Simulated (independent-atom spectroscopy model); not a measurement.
## X-ray reflectivity of CuO / SiO₂

Model calculation of the specular X-ray reflectivity by Parratt recursion with Névot-Croce roughness and Henke factors; no beam divergence or background; θ is the grazing angle of incidence, not 2θ. Photon energy 6930.3 eV; layers from the top.

```tsv
layer	density (g/cm³)	thickness (nm)	roughness of its top (nm)
CuO	5.64	7.55	0.29
SiO₂	2.2	substrate	0.84
```

(θ (°), log₁₀ R): (0.100, -0.01), (0.150, -0.01), (0.200, -0.01), (0.250, -0.03), (0.300, -0.20), (0.350, -0.35), (0.400, -0.53), (0.450, -0.74), (0.500, -0.98), (0.550, -1.25), (0.600, -1.57), (0.650, -1.95), (0.700, -2.37), (0.750, -2.78), (0.800, -2.91), (0.850, -2.80), (0.900, -2.70), (0.950, -2.65), (1.000, -2.66), (1.050, -2.71), (1.100, -2.81), (1.150, -2.94), (1.200, -3.10), (1.250, -3.29), (1.300, -3.48), (1.350, -3.66), (1.400, -3.78), (1.450, -3.81), (1.500, -3.79), (1.550, -3.77), (1.600, -3.77), (1.650, -3.78), (1.700, -3.82), (1.750, -3.89), (1.800, -3.97), (1.850, -4.07), (1.900, -4.17), (1.950, -4.27), (2.000, -4.35), (2.050, -4.42), (2.100, -4.46), (2.150, -4.50), (2.200, -4.52), (2.250, -4.55), (2.300, -4.58), (2.350, -4.63), (2.400, -4.67), (2.450, -4.73), (2.500, -4.79), (2.550, -4.85)

The reflectivity stays below one half from 0.35° on. Away from its ends the grid shows 2 minima deeper than 0.02 in log₁₀ R, and log₁₀ R is -4.8 at 2.55°.
